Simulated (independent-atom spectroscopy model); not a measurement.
Calculated thin-foil intensities (RBEB ionisation, xraylib yields and rates) for an ideal detector. Only a fixed set of main lines is modelled (Kα, Kβ; from Sc Lℓ, Lη, Lα, Lβ1-4,6,15, Lγ1-3; from Gd Mα and Mβ, which are rough), and Siegbahn partners within 80 eV are merged at their weighted mean. Lines under 0.5 % are left out. Conditions: 80 keV beam, spectrum up to 10 keV.

Problem. Every element of the compound shows at least one peak. Which elements are present, and in what ratio?

```tsv
energy (keV)	relative intensity
0.957	0.86
1.098	16.6
1.125	7.5
1.193	0.93
3.335	0.54
3.485	3.8
3.768	14.4
3.780	1.3
3.936	100.0
4.029	6.5
4.101	2.6
4.221	44.7
4.292	18.3
4.302	1.9
4.371	0.81
4.508	14.0
4.572	0.88
4.803	6.4
4.829	0.55
5.065	3.9
9.243	12.2
```

In this model the signal per atom, relative to the largest, is 1.00 for the peak at 1.098, 0.869 for the peak at 3.768, 0.862 for the peak at 3.936.

Solution. GaTeI₇. Assignments: 0.957 Ga Lℓ, 1.098 Ga Lα1,2, 1.125 Ga Lβ1, 1.193 Ga Lβ3,4, 3.335 Te Lℓ, 3.485 I Lℓ, 3.768 Te Lα1,2, 3.780 I Lη, 3.936 I Lα1,2, 4.029 Te Lβ1, 4.101 Te Lβ3,4, 4.221 I Lβ1, 4.292 I Lβ3,4, 4.302 Te Lβ2,15, 4.371 I Lβ6, 4.508 I Lβ2,15, 4.572 Te Lγ1, 4.803 I Lγ1, 4.829 Te Lγ2,3, 5.065 I Lγ2,3, 9.243 Ga Kα1,2. Intensity over signal per atom gives Ga 16.6/1.00 ≈ 17, Te 14.4/0.869 ≈ 17, I 100.0/0.862 ≈ 120, in the ratio 1 : 1 : 7.
